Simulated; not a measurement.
An input:

Input:
```yaml
crystal:
  lattice:
    - [6.4966029066, 0.0, 0.0]
    - [-3.2483014533, 5.6262231555, 0.0]
    - [0.0, 0.0, 4.1565225906]
  atoms:
    - { symbol: Y, position: [0.0, 0.6465025116, 0.0] }
    - { symbol: Y, position: [0.6465025116, 0.0, 0.0] }
    - { symbol: Y, position: [0.3534974884, 0.3534974884, 0.0] }
    - { symbol: Si, position: [0.6666666667, 0.3333333333, 0.5] }
    - { symbol: Si, position: [0.3333333333, 0.6666666667, 0.5] }
    - { symbol: Si, position: [0.0, 0.2624597026, 0.5] }
    - { symbol: Si, position: [0.2624597026, 0.0, 0.5] }
    - { symbol: Si, position: [0.7375402974, 0.7375402974, 0.5] }
kpoints:
  mp_grid: { grid: [7, 7, 10] }
basis: { xc_grid: 2 }
hamiltonian:
  xc: pbesol
  pseudopotentials: { paw: { folder: ./paw }, kind: paw }
scf:
  occupations: { method: gaussian, width: 0.05 }
relax:
  f_tol: 0.002
  max_steps: 60
  cell: { stress_tol: 0.015 }
output: { eigenvalues: true }
```

**Question.** How many symmetry operations and irreducible k-points will the run report?

**Answer.** 12 operations, 48 of 490 k-points.

**Question.** With a cutoff of 420 eV, how many plane waves at Γ?

**Answer.** 2941.

It took very roughly 80 core-seconds on shared server cores.

Space group P-62m. The start of the workflow was typed in or built on a structure type; neither database checked (COD, Materials Project) lists it. Whether it is the stable phase at ambient conditions was not checked. The cell was relaxed with PBEsol under the symmetry of its start; whether a distortion lowers the energy is not shown. No spin polarisation was allowed.

Potentials: the earlier of the program's two PAW sets. The files were generated under PBE; for other functionals the program regenerates the frozen cores, and for LDA and PBEsol the local potential too.

The program is a plane-wave DFT code.
